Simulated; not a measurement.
According to r²SCAN in a plane-wave PAW code, IrW in the orthorhombic phase (Pmma; Ir on 2f, W on 2e) relaxes to a = 4.454 Å, b = 2.767 Å, c = 4.827 Å. Ir has 12 nearest neighbours from 2.72 Å (anticuboctahedral); W has 12 nearest neighbours from 2.72 Å (anticuboctahedral). Against the elements it lies at -0.30 eV/atom, with no fitted shifts.

Electronic character: metallic (no gap).

The first step of the workflow began from a Materials Project structure, measured or hypothetical; the Crystallography Open Database files this formula in space group No. 51, but the cells were not matched. Its standing as an ambient phase is unchecked. Symmetry was held in the r²SCAN relaxation; whether a distortion lowers the energy is not shown. The run is not spin-polarised. Axis ratios of metals converge slowly with the k-mesh, so a and c are less sure than the volume. The references are the lowest solids computed at this level, not always the standard phases. Scalar-relativistic: spin–orbit coupling is off unless named, which matters more the heavier the elements.

Potentials: the later of the program's two PAW sets.
